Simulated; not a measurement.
NbN (space group P-6m2)

```
NbN
1.0
    2.95290     0.00000     0.00000
   -1.47645     2.55728     0.00000
    0.00000     0.00000     2.87640
Nb N
1 1
Direct
  0.66667   0.33333   0.50000
  0.33333   0.66667   0.00000
```

Equation-of-state scan: isotropic scaling of the cell above, V₀ being its volume. Symmetry pins the atoms to their sites.

The numbers are results of r2SCAN (plane waves to 500 eV, PAW, scalar-relativistic), not measurements. k mesh 18×18×16 (Γ-centred), Fermi-Dirac smearing 0.05 eV. Energies are smeared free energies. NbN is run without spin polarisation. NbN was relaxed with its symmetry unable to fall. The zero of ΔE is the relaxed starting cell.

```json
[
 {"V (Å³/atom)": "10.209", "ΔE (kJ/mol of atoms)": "?"},
 {"V (Å³/atom)": "10.317", "ΔE (kJ/mol of atoms)": "3.0"},
 {"V (Å³/atom)": "10.426", "ΔE (kJ/mol of atoms)": "1.9"},
 {"V (Å³/atom)": "10.535", "ΔE (kJ/mol of atoms)": "1.0"},
 {"V (Å³/atom)": "10.643", "ΔE (kJ/mol of atoms)": "0.5"},
 {"V (Å³/atom)": "10.752", "ΔE (kJ/mol of atoms)": "0.1"},
 {"V (Å³/atom)": "10.860", "ΔE (kJ/mol of atoms)": "0.0"},
 {"V (Å³/atom)": "10.969", "ΔE (kJ/mol of atoms)": "0.1"},
 {"V (Å³/atom)": "11.078", "ΔE (kJ/mol of atoms)": "0.4"},
 {"V (Å³/atom)": "11.186", "ΔE (kJ/mol of atoms)": "0.9"},
 {"V (Å³/atom)": "11.295", "ΔE (kJ/mol of atoms)": "1.6"},
 {"V (Å³/atom)": "11.403", "ΔE (kJ/mol of atoms)": "2.5"},
 {"V (Å³/atom)": "11.512", "ΔE (kJ/mol of atoms)": "3.5"}
]
```

### Question
Some entries are withheld; supply them.

### Answer

- 10.209, ΔE (kJ/mol of atoms): 4.4

(Under strain, the slope of the energy per volume gives the stress and its curvature an elastic modulus.)
